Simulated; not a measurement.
Input file for the program:

Input:
```yaml
crystal:
  lattice:
    - [4.904746795, 0.0, 0.0]
    - [0.0, 4.904746795, 0.0]
    - [0.0, 0.0, 4.904746795]
  atoms:
    - { symbol: Si, position: [0.5, 0.5, 0.5] }
    - { symbol: Si, position: [0.0, 0.0, 0.0] }
    - { symbol: Mo, position: [0.0, 0.5, 0.25] }
    - { symbol: Mo, position: [0.0, 0.5, 0.75] }
    - { symbol: Mo, position: [0.25, 0.0, 0.5] }
    - { symbol: Mo, position: [0.75, 0.0, 0.5] }
    - { symbol: Mo, position: [0.5, 0.25, 0.0] }
    - { symbol: Mo, position: [0.5, 0.75, 0.0] }
kpoints:
  mp_grid: { grid: [9, 9, 9] }
  band_path:
    path:
      - [[0.0, 0.0, 0.0], [0.0, 0.5, 0.0], [0.5, 0.5, 0.0], [0.0, 0.0, 0.0], [0.5, 0.5, 0.5], [0.0, 0.5, 0.0]]  # Γ-X-M-Γ-R-X
      - [[0.5, 0.5, 0.5], [0.5, 0.5, 0.0]]  # R-M
    npoints: 18
basis: { xc_grid: 2 }
hamiltonian:
  xc: pbe
  pseudopotentials: { paw: { folder: ./paw }, kind: paw }
scf:
  n_extra_bands: 16
  convergence: { dr2_threshold: 0.0000000001 }
  occupations: { method: gaussian, width: 0.05 }
checkpoint: { write: metal.run }
output:
  forces: true
  stress: true
  eigenvalues: true
  cutoff_correction: 700 eV
  dos:
    e_range: [-15.0, 12.0]
    de: 0.05
    nscf_kmesh: { grid: [13, 13, 13] }
    projected: { site_lists: { cell: [Mo, Si] } }
```

Output (shortened):

```
Pseudopotential: Si, paw, valence charge 4
Pseudopotential: Mo, paw, valence charge 14
Functional definition: PBE
Crystal: 8 atoms, lattice volume = 117.991 Å³
Basis set: ecut = 420 eV, 2325 PW (Γ), exchange–correlation on 72×72×72 points (8 copies of the dense FFT grid, shifted against one another)
Bands: 62, of which v1, the nominal top of the filled ones, is band 46 counted from 1 (45 counted from 0)
Symmetry: 48 space group operations
Space group: Pm-3n (ITA 223), of the structure as read, at distance tolerance 4.9e-5 Å
k-points: 35 of 729
SCF iter   1: F=—  HF=-31014.837398 eV  |F-HF|=—  |Δ(HF+E_count)|=         —  Δρ=9.83e-2  dr2=1.38e1  ethr=3.10e-3  ⟨swp⟩=5.5  Hψ=8326  notcnv=0  defer=27
preconditioner: auto → Kerker (q_TF=auto, 2.617 Å⁻¹)
SCF iter   2: F=—  HF=-31011.608868 eV  |F-HF|=—  |Δ(HF+E_count)|=    3.23e0  Δρ=5.33e-2  dr2=3.81e0  ethr=3.10e-3  ⟨swp⟩=2.6  Hψ=4043  notcnv=0  defer=326
SCF iter   3: F=—  HF=-31010.529147 eV  |F-HF|=—  |Δ(HF+E_count)|=    1.08e0  Δρ=7.53e-3  dr2=2.93e-2  ethr=3.10e-3  ⟨swp⟩=3.3  Hψ=3740  notcnv=0  defer=329
SCF iter   4: F=—  HF=-31010.531426 eV  |F-HF|=—  |Δ(HF+E_count)|=   2.28e-3  Δρ=1.08e-3  dr2=1.31e-3  ethr=3.18e-5  ⟨swp⟩=3.1  Hψ=3924  notcnv=0  defer=324
SCF iter   5: F=—  HF=-31010.531219 eV  |F-HF|=—  |Δ(HF+E_count)|=   2.08e-4  Δρ=1.91e-4  dr2=3.30e-5  ethr=1.43e-6  ⟨swp⟩=2.0  Hψ=3100  notcnv=0  defer=324
SCF iter   6: F=—  HF=-31010.531274 eV  |F-HF|=—  |Δ(HF+E_count)|=   5.50e-5  Δρ=2.34e-5  dr2=3.20e-7  ethr=3.58e-8  ⟨swp⟩=2.7  Hψ=3346  notcnv=0  defer=324
SCF iter   7: F=—  HF=-31010.531276 eV  |F-HF|=—  |Δ(HF+E_count)|=   2.35e-6  Δρ=3.84e-6  dr2=1.28e-8  ethr=3.48e-10  ⟨swp⟩=2.7  Hψ=3403  notcnv=0  defer=324
SCF iter   8: F=—  HF=-31010.531276 eV  |F-HF|=—  |Δ(HF+E_count)|=   1.99e-9  Δρ=6.39e-7  dr2=4.94e-10  ethr=1.39e-11  ⟨swp⟩=2.0  Hψ=2637  notcnv=0  defer=324
SCF iter   9: F=-31010.531276 eV  HF=-31010.531276 eV  |F-HF|=2.18e-11  |Δ(HF+E_count)|=  7.64e-11  Δρ=1.17e-7  dr2=2.45e-11  ethr=1.00e-12  ⟨swp⟩=10.5  Hψ=9354  notcnv=0
SCF 1 converged in 9 iterations: F = -31010.531276 eV  dr2 = 2.45e-11
NSCF: frozen V_eff on 110 k-points
NSCF: frozen V_eff on 84 k-points
SCF converged after 9 iterations
Free energy (F): -31010.531276 eV
Harris-Foulkes:  -31010.531276 eV  (|F-HF|=2.18e-11)
Internal energy: -31010.527766 eV  (E = F + TS)
E sigma→0 (E₀):  -31010.529521 eV
Entropy (-TS):   -0.003510 eV (-0.439 meV/atom)
Estimated correction to a cutoff of 700 eV: -0.007285 eV
Fermi energy:    19.513904 eV
--- Per-component energies (eV) ---
  E_band       = -364.872053
  E_kinetic    = 2628.173291
  E_local      = -5468.969300  (includes V_loc(G=0)·N_el)
  E_nonlocal   = 936.625945
  E_hartree    = 1962.079372
  E_xc         = -1175.113659
  E_vxc        = -1420.612299  (∫ρ·V_xc dr)
  E_paw        = -20296.202117  (= ΣΔE_a)
  E_vpaw       = -964.249083  (= ΣTr[D̂ρ^β])
  E_aug_tail   = 0.000340  (compensation charges beyond the density's cutoff)
  E_ewald      = -9597.121639
  E_smearing   = -0.003510  (= −TS)
  E_closure    =  0.000000  (closes the sum)
  Σ components = -31010.531276   (vs F -31010.531276, Δ=0.00e0)
  [band-id]    e_kinetic+e_local+e_nonlocal+2·e_hartree+e_vxc+e_vpaw+e_augmentation_tail = -364.872362   (vs E_band -364.872053, Δ=-3.09e-4)
--- Forces (eV/Å), atoms counted from 1 ---
  atom   1  Si     0.00000000     0.00000000     0.00000000
  atom   2  Si     0.00000000     0.00000000     0.00000000
  atom   3  Mo     0.00000000     0.00000000     0.00000000
  atom   4  Mo     0.00000000     0.00000000     0.00000000
  atom   5  Mo     0.00000000     0.00000000     0.00000000
  atom   6  Mo     0.00000000     0.00000000     0.00000000
  atom   7  Mo     0.00000000     0.00000000     0.00000000
  atom   8  Mo     0.00000000     0.00000000     0.00000000
  max |Σ_I F_I| component: 2.43e-17 eV/Å
--- Stress (GPa, compression-positive) ---
       -0.001316       0.000000       0.000000
        0.000000      -0.001316       0.000000
        0.000000       0.000000      -0.001316
  P = ⅓ Tr σ = -0.0013 GPa (-0.013 kbar)
--- Band table (eV; the first three rows and the last of 35) ---
  k-point 0: bands = ["-41.7743", "-41.6637", "-41.6637", "-41.3442", "-41.3442", "-41.3442", "-16.9707", "-16.9707", "-16.7735", "-16.0025", "-16.0025", "-16.0025", "-15.5208", "-15.5208", "-15.5208", "-15.4946", "-15.4946", "-15.4946", "-15.3701", …
  k-point 1: bands = ["-41.7688", "-41.6662", "-41.6566", "-41.3550", "-41.3442", "-41.3442", "-16.9684", "-16.9362", "-16.7523", "-16.0005", "-16.0005", "-15.9847", "-15.5500", "-15.5500", "-15.5163", "-15.5088", "-15.4620", "-15.4620", "-15.3757", …
  k-point 2: bands = ["-41.7545", "-41.6736", "-41.6345", "-41.3860", "-41.3442", "-41.3442", "-16.9616", "-16.8970", "-16.6280", "-15.9955", "-15.9955", "-15.9350", "-15.5798", "-15.5798", "-15.5499", "-15.5033", "-15.4243", "-15.4243", "-15.3889", …
  k-point 34: bands = ["-41.5641", "-41.5531", "-41.5531", "-41.4966", "-41.4966", "-41.4890", "-16.0784", "-16.0784", "-16.0657", "-15.9057", "-15.9036", "-15.7699", "-15.7699", "-15.7393", "-15.5674", "-15.5379", "-15.5379", "-15.4884", "-15.4884", …
```

Cost: about 80 core-seconds (a rough figure) on shared cores.

The PBE relaxation kept the symmetry of its start. The run is not spin-polarised. Spin–orbit coupling is left out wherever it is not named.

Potentials: the earlier of the program's two PAW sets.

The program is a plane-wave DFT code.
